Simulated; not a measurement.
FeSb (P63/mmc), DFT, LDA, PAW with the program's default frozen-core files, scalar-relativistic.

Command: `dft run input.yaml --threads 2 --pin off --max-ram 6144MiB --backend cpu --events-out ev --progress --plain --runs-dir out`

```yaml
crystal:
  lattice:
    - [4.06, 0.0, 0.0]
    - [-2.03, 3.5160631394, 0.0]
    - [0.0, 0.0, 5.13]
  atoms:
    - { symbol: Fe, position: [0.0, 0.0, 0.0], spin: 1.4 }
    - { symbol: Fe, position: [0.0, 0.0, 0.5], spin: 1.4 }
    - { symbol: Sb, position: [0.3333333333, 0.6666666667, 0.25] }
    - { symbol: Sb, position: [0.6666666667, 0.3333333333, 0.75] }
magnetization:
  spin_polarized: true
kpoints:
  mp_grid: { grid: [8, 8, 5] }
scf:
  occupations: { method: fermi_dirac, width: 0.025 }
  lower_state_search: "off"
hamiltonian:
  xc: lda
  pseudopotentials: { kind: paw }
output:
  eigenvalues: false
  eigenstates:
    nscf_kmesh: { grid: [8, 8, 5] }
    top_band: c3
    magnetocrystalline_anisotropy: {}
  write_density: true
  write_potential: true
  elf: true
  volumetric_format: npy
```

Output:

```
settings of this run that can trade accuracy for cost: output.eigenvalues: false. Do not mix this run's numbers with those of runs without the same settings; the input reference describes each key
Engine: dft
Pseudopotentials: kind: paw
Pseudopotential: Fe, paw, valence charge 16, recommended cutoff 420 eV (normal), Fe.paw
Pseudopotential: Sb, paw, valence charge 15, recommended cutoff 420 eV (normal), Sb.paw
Functional definition: SPW92
  exchange = slater_x
  correlation = pw_c
Crystal: 4 atoms, lattice volume = 73.232 Å³
Basis set: ecut = 420 eV, 1421 PW (Γ)
Bands: 39, of which v1, the nominal top of the filled ones, is band 31 counted from 1 (30 counted from 0)
Symmetry: 24 space group operations
Space group: P63/mmc (ITA 194), of the structure as read, at distance tolerance 4.2e-5 Å
Magnetic group: BNS 194.263 (UNI 1493), of the structure as read, at distance tolerance 4.2e-5 Å
k-points: 30 of 320
Non-local potential: Fe, projectors of the file, l = 0: 3, l = 1: 2, l = 2: 3, l = 3: 1
Non-local potential: Sb, projectors of the file, l = 0: 2, l = 1: 2, l = 2: 2, l = 3: 2
PAW form: soft (Blöchl's): semilocal exchange-correlation on the pseudo side does not see the compensation charge
PAW frozen core: Fe, regenerated for the run's functional, and the local potential with it (the file was generated under x = pbe(κ = 0.804, μ = 0.2195149727645171), c = pbe(β = 0.06672455060314922))
PAW frozen core: Sb, regenerated for the run's functional, and the local potential with it (the file was generated under x = pbe(κ = 0.804, μ = 0.2195149727645171), c = pbe(β = 0.06672455060314922))
PAW one-centre angular grid: Fe, 590 points (default); XC on 64 Gauss nodes
PAW one-centre angular grid: Sb, 590 points (default); XC on 64 Gauss nodes
Initial density: superposition of atomic densities (chi_scale 0.1, normalization cell)
Starting moments: Σ|m| = 2.8 μB on 2 of 4 sites
Initial wavefunctions: pseudopotential atomic-orbital guess
Functional: x = slater, c = lda
SCF iter   1: F=—  HF=-21514.127629 eV  |F-HF|=—  |Δ(HF+E_count)|=         —  Δρ=8.73e-2 (↑5.13e-2 ↓8.73e-2)  dr2=2.07e1  dr2_m=3.15e-1  M=1.775 μB ∫|m|=2.126 μB  β_m=0.30  ethr=3.10e-3  ⟨swp⟩=6.4  Hψ=9021  notcnv=0
preconditioner: auto → Kerker (q_TF=auto, 2.654 Å⁻¹)  [metal: Δε(μ)=0.023 eV  Ē_g=17.083 eV  σ=0.025 eV  W_gap=0.23  n_scr=22 (ndim 8)  ℏωp=29.4 eV  f_vac=0.000  D(μ)=2.52/eV (n_scr^D=22)]
[...]
SCF iter  15: F=—  HF=-21511.427828 eV  |F-HF|=—  |Δ(HF+E_count)|=   2.16e-6  Δρ=4.79e-5 (↑3.86e-5 ↓4.79e-5)  dr2=5.54e-6  dr2_m=1.94e-8  M=2.672 μB ∫|m|=3.153 μB  β_m=0.79  ethr=4.24e-8  ⟨swp⟩=1.1  Hψ=2239  notcnv=0  defer=106
SCF iter  16: F=—  HF=-21511.427827 eV  |F-HF|=—  |Δ(HF+E_count)|=   5.58e-7  Δρ=9.23e-6 (↑8.79e-6 ↓9.23e-6)  dr2=2.31e-7  dr2_m=3.95e-9  M=2.672 μB ∫|m|=3.152 μB  β_m=0.76  ethr=8.93e-9  ⟨swp⟩=1.8  Hψ=2360  notcnv=0  defer=106
SCF iter  17: F=-21511.427827 eV  HF=-21511.427827 eV  |F-HF|=2.09e-9  |Δ(HF+E_count)|=   1.33e-8  Δρ=2.92e-6 (↑1.57e-6 ↓2.92e-6)  dr2=4.30e-9  dr2_m=2.72e-9  M=2.671 μB ∫|m|=3.152 μB  ethr=1.61e-10  ⟨swp⟩=8.9  Hψ=7011  notcnv=0
SCF 1 converged in 17 iterations: F = -21511.427827 eV  dr2 = 4.30e-9
  greatest PAW one-centre occupation: 1.003 electrons in one spin orbital (limit 2), on the Fe atom at site 1 (counted from 0), in its partial waves of l = 1
NSCF: frozen V_eff on 30 k-points
Magnetocrystalline anisotropy: 0 of 30 k-points coupled
SCF converged after 17 iterations
Magnetization: 2.6712 μB (32.3356 up, 29.6644 down)
Absolute magnetization: 3.1528 μB (∫|ρ↑−ρ↓|, with the PAW one-centre terms)
Spin contamination: 0.0801 ħ² per cell (⟨S²⟩ above its minimum at these occupations)
Per-site moments (μB) at R_I (Å): [(1.4237964850020146, 1.0580625), (1.4237964850020144, 1.0580625), (-0.05559977707622148, 1.102181133473948), (-0.0555997770762211, 1.1021811334739477)]
Free energy (F): -21511.427827 eV
Harris-Foulkes:  -21511.427827 eV  (|F-HF|=2.09e-9)
Internal energy: -21511.415912 eV  (E = F + TS)
E sigma→0 (E₀):  -21511.421870 eV
Entropy (-TS):   -0.011915 eV (-2.979 meV/atom)
Fermi energy:    13.888378 eV
--- Per-component energies (eV) ---
  E_band       = -774.424293
  E_kinetic    = 1124.280980
  E_local      = -7997.794556  (includes V_loc(G=0)·N_el)
  E_nonlocal   = 1183.802604
  E_hartree    = 3506.500643
  E_xc         = -510.182845
  E_vxc        = -498.286632  (∫ρ·V_xc dr)
  E_paw        = -11470.965545  (= ΣΔE_a)
  E_vpaw       = -1599.434896  (= ΣTr[D̂ρ^β])
  E_aug_tail   = 0.001654  (compensation charges beyond the density's cutoff)
  E_ewald      = -7348.979566
  E_core_change = 1.920718  (= ΣΔE_core)
  E_smearing   = -0.011915  (= −TS)
  E_closure    = -0.000000  (closes the sum)
  Σ components = -21511.427827   (vs F -21511.427827, Δ=0.00e0)
--- Band table (eV; the first three rows and the last of 60) ---
  k-point 0 ↑: bands = ["-72.7137", "-72.6923", "-39.4649", "-39.2722", "-39.0837", "-39.0837", "-39.0635", "-39.0635", "-14.9673", "-14.9673", "-14.9491", "-14.9333", "-14.9143", "-14.9143", "-14.8946", "-14.8946", "-14.8927", "-14.8927", "1.5671", "5.8178", "8.3497", "10.1666", "10.1666", "10.9557", "11.5909", "11.5909", "12.4113", "12.4113", "13.0710", "13.0710", "14.5233", "14.5233", "14.7354" …
  k-point 1 ↑: bands = ["-72.7117", "-72.6944", "-39.4466", "-39.2907", "-39.0817", "-39.0817", "-39.0654", "-39.0654", "-14.9638", "-14.9638", "-14.9474", "-14.9346", "-14.9232", "-14.9232", "-14.8914", "-14.8914", "-14.8906", "-14.8906", "1.7895", "4.8584", "9.4996", "10.3152", "10.3152", "11.1293", "11.6987", "11.6987", "12.0802", "12.0802", "12.7924", "12.7924", "14.3752", "15.0566", "15.0566" …
  k-point 2 ↑: bands = ["-72.7063", "-72.6997", "-39.3987", "-39.3392", "-39.0767", "-39.0767", "-39.0705", "-39.0705", "-14.9538", "-14.9538", "-14.9432", "-14.9390", "-14.9390", "-14.9383", "-14.8887", "-14.8887", "-14.8876", "-14.8876", "2.4477", "3.5077", "10.7420", "10.7420", "11.1197", "11.3835", "11.3835", "11.4872", "11.9933", "11.9933", "12.3910", "12.3910", "13.9883", "14.9280", "15.9169 …
  k-point 29 ↓: bands = ["-71.1575", "-71.1505", "-37.7712", "-37.7074", "-37.6399", "-37.6396", "-37.6332", "-37.6329", "-14.9725", "-14.9707", "-14.9695", "-14.9472", "-14.9392", "-14.9386", "-14.9092", "-14.9063", "-14.9045", "-14.9015", "4.4081", "4.5599", "8.6149", "8.9730", "9.5233", "10.4303", "12.3526", "12.3659", "13.0119", "13.5350", "13.6005", "13.6325", "14.1321", "14.1761", "14.4688", …
settings of this run that can trade accuracy for cost: output.eigenvalues: false. Do not mix this run's numbers with those of runs without the same settings; the input reference describes each key
Error: eigenstates: no magnetocrystalline anisotropy is made: the bands that every point of output.eigenstates has are too few: they cannot hold more than the run's electrons, or a band above them holds some. Raise output.eigenstates.top_band. The table stands
```

Q: What is wrong with this input?

A: Too few bands are carried for what is asked.

Cost: the run behind this (4 atoms in its input) lasted 9.3 s of wall time on 2 threads of Arm Neoverse V2, with a peak memory of 0.38 GiB. The host was shared with other jobs. The program was a development build.
